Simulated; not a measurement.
PtSe₂ (CdI2 type), relaxed with r²SCAN (plane waves, PAW): a = 3.717 Å, b = 3.717 Å, c = 5.827 Å, α = 90.00°, β = 90.00°, γ = 120.00°.

* **gap (eV)**: 0.55
* **ΔH_f (eV/atom)**: -0.46

Question: The same phase is relaxed and computed with PBE in the same code. What are the cell and these values now?

Answer: a = b = 3.752 Å, c = 6.478 Å, α = β = 90.00°, γ = 120.00°.

- gap (eV): 0.81
- ΔH_f (eV/atom): -0.40

Relaxed far from the usual cell of the phase: PtSe2, CdI2 type with PBE. Weakly bound layers, chains or molecules computed without a dispersion correction, so cells and soft constants are ill determined: PtSe2, CdI2 type with r²SCAN; PtSe2, CdI2 type with PBE. All cells were relaxed under the symmetry of their starts (and spin orders); stability against distortions was not tested throughout. Rows with no word on spin ran without spin polarisation. Spin–orbit coupling is left out wherever it is not named.

Potentials: the earlier of the program's two PAW sets. The files were generated under PBE; for other functionals the program regenerates the frozen cores, and for LDA and PBEsol the local potential too.

The program is a plane-wave DFT code.

Formation energies count from the lowest solids of the elements computed at the same level, not from gases.
